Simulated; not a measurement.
The relaxed structure here is a generated cell of Ti: the first start was made by a random draw of sites in a space group, and the end was not matched to a known phase here, so it may be hypothetical. Known forms of Ti include space group No. 194.

One stationary structure of Ti. Space group Fm-3m (No. 225), fcc (Cu type). The numbers are results of r2SCAN (plane waves to 500 eV, PAW, scalar-relativistic), not measurements.

```xyz
1
Lattice="0.0000 2.0556 2.0556 2.0556 0.0000 2.0556 2.0556 2.0556 0.0000" Properties=species:S:1:pos:R:3 pbc="T T T"
Ti     0.0000     0.0000     0.0000
```

Volume per atom: 17.37 Å³
Density: 4.58 g/cm³
Band gap: no gap (metallic)
Density of states at the Fermi level: about 1.7 states/eV/atom (0.05 eV Fermi–Dirac broadening, 19×19×19 k-mesh)
Shortest distances: Ti–Ti 2.91 Å
k-mesh: 19×19×19

Band energies at high-symmetry points (eV from the Fermi level; labels of this space group; no spin-orbit coupling), from −5 eV up to 2.5 eV:

| point | energies |
|---|---|
| Γ | 1.00 1.00 1.00 |
| X | -2.64 -1.77 |
| U | -1.74 -1.29 0.66 |
| K | -1.74 -1.29 0.66 |
| L | -2.70 0.46 0.93 0.93 |
| W | -1.55 -0.41 -0.41 2.39 |

No spin polarisation in the result.

The run could not lose the symmetry of its start: the end is stationary, and may be a saddle point rather than a minimum.
